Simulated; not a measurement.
Ta$_{2}$NTe$_{2}$:
```xyz
5
Lattice="3.4522 0.0000 0.0000 -1.7261 2.9897 0.0000 0.0000 0.0000 39.0000" Properties=species:S:1:pos:R:3 pbc="T T F"
Te     0.0000     1.9931    16.4306
Ta     1.7261     0.9966    18.4593
N      0.0000     0.0000    19.5000
Ta     0.0000     1.9931    20.5407
Te     1.7261     0.9966    22.5694
```
The layer is periodic in x and y and isolated along z.

In-plane strain on the PBE-relaxed layer, atoms relaxed; PBE in a plane-wave PAW code. Strained cells keep their symmetry and size, so buckling under compression is not allowed; words on stability below refer to the unstrained layer.

| strain x / y (%) | ΔE (meV/atom) | tension xx (N/m) | tension yy (N/m) | thickness (Å) | work function (eV) |
|---|---|---|---|---|---|
| -4 / -4 | 43.4 | -9.29 | -9.29 | 6.35 | 3.64 |
| -2 / -2 | 10.3 | -4.13 | -4.13 | 6.25 | 3.78 |
| -1 / 0 | 1.1 | -1.67 | -0.46 | 6.16 | 3.88 |
| 0 / 0 | 0.0 | -0.01 | -0.01 | 6.14 | 3.91 |
| 1 / 0 | 1.0 | 1.56 | 0.45 | 6.11 | 3.95 |
| 2 / 2 | 10.3 | 3.84 | 3.84 | 6.04 | 4.06 |
| 4 / 4 | 39.3 | 6.95 | 6.95 | 5.95 | 4.23 |

Space group P-3m1 (M2XT2 MXene (fcc sites)-type). The layer was typed in or built on a layer type; whether it exists free-standing was not checked. Symmetry was held in the PBE relaxation; whether a distortion lowers the energy is not shown. The workflow began spin-polarised and lost its moments. Scalar-relativistic: spin–orbit coupling is off unless named, which matters more the heavier the elements.

Potentials: the later of the program's two PAW sets.
